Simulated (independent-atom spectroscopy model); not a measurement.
Calculated for a thin film: kinematic factor at the mean atomic weight, Rutherford cross section in the laboratory frame with L'Ecuyer screening, area = atoms × cross section. Energy loss, isotope splitting and nuclear resonances are left out, resolution is ideal, and atoms about as light as the ion give no peak. Conditions: 2 MeV ⁷Li ions, scattering angle 160°.

Q: Which composition gives this spectrum?

```
energy (keV)  relative intensity
        1373                44.2
        1535                87.9
        1699               100.0
```

In this model the signal per atom, relative to the largest, is 0.221 for the peak at 1373, 0.439 for the peak at 1535, 1.00 for the peak at 1699.

A. ErGeRh
B. ErGe₂Rh₂
C. Er₂GeRh₃
D. ErGeRh₂

A: B. Assignments: 1373 Ge, 1535 Rh, 1699 Er. Intensity over signal per atom gives Ge 44.2/0.221 ≈ 200, Rh 87.9/0.439 ≈ 200, Er 100.0/1.00 ≈ 100, in the ratio 2 : 2 : 1.
